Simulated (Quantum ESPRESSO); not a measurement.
**Quadrupole interaction in BiIO**

```
CELL_PARAMETERS angstrom
      4.00421     0.00000     0.00000
      0.00000     4.00421     0.00000
      0.00000     0.00000     9.60482
ATOMIC_POSITIONS crystal
  Bi 0.00000 0.50000 0.87329
  Bi 0.50000 0.00000 0.12671
  I  0.50000 0.00000 0.68049
  I  0.00000 0.50000 0.31951
  O  0.00000 0.00000 0.00000
  O  0.50000 0.50000 0.00000
```
The geometry is a computed Materials Project entry, not a measured one. It is BiIO in P4/nmm; whether this form has been observed was not checked. Stability against distortions was not tested. Forces on the atoms reach 0.31 eV/Å at this level. The layers lie 3.5 Å apart; this gap hangs on dispersion, and neither it nor the stacking was checked against the measured crystal.

Principal values are ordered |Vxx| ≤ |Vyy| ≤ |Vzz|, η = (Vxx − Vyy)/Vzz, and C_Q = eQVzz/h is given by its size. Cores are frozen. Against all-electron runs on small test molecules, this scheme's |Vzz| missed by −2 to +6 % on O. Bi, I had no test against all-electron runs. Spin–orbit coupling is left out, a limit on Bi, I.

Quadrupole moments taken as inputs (sizes, barn, from the tables of PySCF and pymatgen): ²⁰⁹Bi 0.516, ¹²⁷I 0.696, ¹⁷O 0.0256.

Q: What do the calculations give at each independent site (field gradients by a PBE PAW density (pw.x of a modified build of Quantum ESPRESSO, JTH datasets) with the all-electron reconstruction of Petrilli and co-workers, 22.5 Ha, k-mesh 6×6×3 through Γ)?

A: 
| site | site symmetry | Vzz (a.u.) | η_Q | ∣C_Q∣ (MHz) |
|---|---|---|---|---|
| Bi (atoms 1, 2) | 4mm | -0.762 | 0.00 | 92.4 (²⁰⁹Bi) |
| I (atoms 3, 4) | 4mm | -0.265 | 0.00 | 43.3 (¹²⁷I) |
| O (atoms 5, 6) | -4m2 | -0.130 | 0.00 | 0.78 (¹⁷O) |
